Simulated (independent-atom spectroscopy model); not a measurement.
Model calculation of the refractive index n = 1 − δ + i β from Henke atomic scattering factors, independent atoms; the tables cover 30 eV to 30 keV.

The intended calculation: Ce₃Cu₃Sb₄, density 7.925 g/cm³, photon energy 22162.9 eV.

Question: This was typed. What does the program do?

```yaml
formula: Ce3Cu3Sb4
density: 7.925   # g/cm3
photon_energy: 22.1629   # eV
```

Answer: It refuses the input: photon energy outside the tables. The energy was typed in keV where eV is read. The sound input gives δ = 2.808e-06 and β = 7.186e-08.
